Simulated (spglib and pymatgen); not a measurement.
Film: Ba(ZnAs)2, I4/mmm (No. 139), a = b = 4.1076 Å, c = 13.6220 Å, α = β = γ = 90.00°.

Substrate: Ge, Fd-3m, origin choice 1 (No. 227), a = b = c = 5.6749 Å, α = β = γ = 90.00°; face (111).

**Question.** Find a small coincidence cell for low-index faces of Ba(ZnAs)2 on Ge (111), and its misfit.

**Answer.** Several could match; the one computed here: lattice matching after Zur and McGill, cells up to 250 Å², about 3 % in length and 1 % in angle, strain as put on the film; geometry alone, chemistry at the interface ignored.

```json
[
 {"film face": "(001)", "film meshes": "5", "substrate meshes": "6", "area (Å²)": "83.7", "side 1 (Å)": "4.01", "side 2 (Å)": "20.85", "angle (°)": "90.0", "strain 1 (%)": "-2.3", "strain 2 (%)": "+1.5"},
 {"film face": "(100)", "film meshes": "1", "substrate meshes": "4", "area (Å²)": "55.8", "side 1 (Å)": "4.01", "side 2 (Å)": "13.90", "angle (°)": "90.0", "strain 1 (%)": "-2.3", "strain 2 (%)": "+2.0"},
 {"film face": "(110)", "film meshes": "none", "substrate meshes": "–", "area (Å²)": "–", "side 1 (Å)": "–", "side 2 (Å)": "–", "angle (°)": "–", "strain 1 (%)": "–", "strain 2 (%)": "–"},
 {"film face": "(101)", "film meshes": "2", "substrate meshes": "4", "area (Å²)": "55.8", "side 1 (Å)": "4.01", "side 2 (Å)": "13.90", "angle (°)": "90.0", "strain 1 (%)": "-2.3", "strain 2 (%)": "-2.3"}
]
```

Ge: Structure: Materials Project mp-32, relaxed with DFT.

Structure: Materials Project mp-570198, relaxed with DFT. Analysis: spglib and pymatgen, 0.01 Å.
